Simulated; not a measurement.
Ce (fcc (Cu type)) was relaxed and computed twice (plane waves, PAW), once with PBE+D3(BJ) and once with r²SCAN+D4.

```json
[
 {"": "cell", "run 1": "a = 4.592 Å, b = 4.592 Å, c = 4.592 Å, α = 90.00°, β = 90.00°, γ = 90.00°", "run 2": "a = b = c = 4.638 Å, α = β = γ = 90.00°"},
 {"": "B₀ by P(V) fit (GPa)", "run 1": "47.3", "run 2": "45.1"},
 {"": "K_Hill (GPa)", "run 1": "46.7", "run 2": "44.5"},
 {"": "G_Hill (GPa)", "run 1": "37.0", "run 2": "37.6"},
 {"": "Θ_D (K)", "run 1": "223", "run 2": "225"}
]
```

**Question.** Which run used which functional?

**Answer.** Run 1 is PBE+D3(BJ), run 2 is r²SCAN+D4.

Caveat: open 4f shells can settle in a state that is not the lowest. Relaxed far from the usual cell of the phase: Ce, fcc (Cu type) with PBE+D3(BJ); Ce, fcc (Cu type) with r²SCAN+D4. Began spin-polarised and lost the moments: Ce, fcc (Cu type) with PBE+D3(BJ); Ce, fcc (Cu type) with r²SCAN+D4. All cells were relaxed under the symmetry of their starts (and spin orders); stability against distortions was not tested throughout. No Hubbard U is applied. Spin–orbit coupling is left out wherever it is not named.

Potentials: the later of the program's two PAW sets.

The program is a plane-wave DFT code.
